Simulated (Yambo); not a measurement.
BSE-type run in Yambo on GeSi (zinc blende, space group F-43m, No. 216) under isotropic strain of -3 % on all lattice vectors, at zero momentum.

Quantum ESPRESSO step (PBE, PseudoDojo stringent norm-conserving files, scalar-relativistic):
```
&CONTROL
  calculation = 'nscf'
  pseudo_dir = './pseudo'
  outdir = './out'
/
&SYSTEM
  ibrav = 0
  nat = 2
  ntyp = 2
  ecutwfc = 124.0
  ecutrho = 496.0
  occupations = 'fixed'
  force_symmorphic = .true.
  nbnd = 32
/
&ELECTRONS
  conv_thr = 2e-09
  diago_full_acc = .true.
  diago_thr_init = 1e-08
/
ATOMIC_SPECIES
Si 28.0850 Si.upf
Ge 72.6300 Ge.upf
CELL_PARAMETERS angstrom
  0.000000000000   2.686115924604   2.686115924604
  2.686115924604   0.000000000000   2.686115924604
  2.686115924604   2.686115924604   0.000000000000
ATOMIC_POSITIONS crystal
Si   0.000000000000   0.000000000000   0.000000000000
Ge   0.250000000000   0.250000000000   0.250000000000
K_POINTS automatic
10 10 10 0 0 0
```

Yambo input:
```
rim_cut
optics
bse
bss
dipoles
em1s
RandQpts= 1000000
RandGvec= 1 Ry
FFTGvecs= 40 Ry
Chimod= "HARTREE"
BSKmod= "SEX"
BSEmod= "resonant"
BSSmod= "hs"
BSENGexx= 15 Ry
BSENGBlk= 4 Ry
% KfnQP_E
 0.618 | 1.0 | 1.0 |
%
% BSEQptR
 1 | 1 |
%
% BSEBands
 11 | 16 |
%
% BEnRange
 0.0 | 8.2 | eV
%
% BDmRange
 0.15 | 0.15 | eV
%
BEnSteps= 164
% BLongDir
 1.0 | 0.0 | 0.0 |
%
BSHayTrs= -0.02
BSSNEig= 24
WRbsWF
% BndsRnXs
 5 | 27 |
%
NGsBlkXs= 4 Ry
% LongDrXs
 1.0 | 1.0 | 1.0 |
%
```

From the report:

The dimension is k points × valence × conduction bands = 1000 × 3 × 3 = 9000.
```
   [SLEPC] Approach                          : Krylov-Schur
   [SLEPC] Number of requested eigenvalues   :  24
   [SLEPC] Number of eigenvalues        [NEV]:  24
    [K] Dimension                                    :   9000
    [K] Bands                                        :  11  16
    [K] Exchange res                                 : yes
    [K] Correlation res                              : yes
    [K] W interaction is bare                        : no
    [K] RL vectors exchange                          :  283
    [K] RL vectors correlation                       :   51
    [W] Matrix size                                  :   51
    [W] Bands                                        :   5  27
    [W] Coulomb Cutoff                               : none
    [W] Hxc Kernel                                   : HARTREE
```

Spin-orbit coupling is not included.

Geometry strained from the cell relaxed with PBEsol, atoms relaxed again.

The structure is a Materials Project entry; no match was found in the copy of COD used, and its stability was not checked.
